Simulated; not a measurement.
## YbC, relaxed from a wurtzite start to space group P6_3/mmc (read at 0.02 Å)

The computed numbers are results of PBE, scalar-relativistic (collinear spin) in a plane-wave PAW code at 420 eV, 10×10×6 k-mesh, Gaussian smearing of 0.05 eV. The datasets are the program's generated set soft_2.

Space group P6_3/mmc (No. 194). a = 4.139 Å, b = 4.139 Å, c = 4.890 Å, α = 90.00°, β = 90.00°, γ = 120.00°
```csv
atom,site,symmetry,x,y,z
Yb,2c,-6m2,0.6667,0.3333,0.7500
C,2d,-6m2,0.6667,0.3333,0.2500
```

This is a trial structure made by placing the elements on a prototype's sites, so it needn't be the stable form.

Magnetic state: ferromagnetic, site spin moments Yb -0.36; C -0.35 μB.

The cell above was scaled in volume, and shape and atoms were relaxed at each volume within its symmetry. Energies are counted from the cell above.

Cell and atoms are those of this level's equilibrium.

```
V (Å³/atom)  ΔE (meV/atom)  P (GPa)  largest moment (μB)
      17.14           15.1      5.0                 0.33
      17.42            7.8      3.5                 0.34
      17.78            1.9      1.7                 0.35
      18.14            0.0      0.0                 0.36
      18.50            1.7     -1.5                 0.36
      18.87            6.6     -2.9                 0.37
      19.41              ?        ?                    ?
      19.96           37.8     -6.1                 0.41
```

Question: Fill in the withheld row.

Answer: ΔE (meV/atom): 19.4, P (GPa): -4.6, largest moment (μB): 0.39.

Question: What do the points give for the equilibrium volume, the bulk modulus and its pressure derivative (third-order Birch–Murnaghan)?

Answer: V0 = 18.14 Å³/atom, B0 = 79 GPa, B0′ = 4.3.

B0·V0 = 79.2 GPa × 18.14 Å³ = 8.97 eV/atom sets the scale: near the minimum ΔE ≈ ½ B0 V0 x², with x = V/V0 − 1, and a pressure of 0.8 GPa squeezes the volume by about 1 %. At the ends of the curve: x = −5.5 % predicts 13.6 meV/atom and the run gives 15.1; x = +10.0 % predicts 44.7 meV/atom and the run gives 37.8. The lopsidedness is anharmonic: atoms resist being pushed together more than being pulled apart.

Without a U the 4f levels of Yb lie too near the Fermi level, so their share of the states there, and what hangs on it, is overstated. For elements this heavy, spin–orbit coupling would shift levels and gaps; it isn't included here. The run wasn't fully tested for a lower electronic state. Site moments are of spin, integrated over atomic spheres. The run is a metal.

Timing: 8 of the runs behind this (inputs of 4 atoms) took 45 to 63 s of wall time each (median 52 s), on 2 threads of Arm Neoverse V1. Launch command: `dft run input.yaml --threads 2 --pin off --max-ram 2662MiB --backend cpu --events-out ev --progress --plain --runs-dir out`. The hosts were shared with other jobs. The program was a development build.
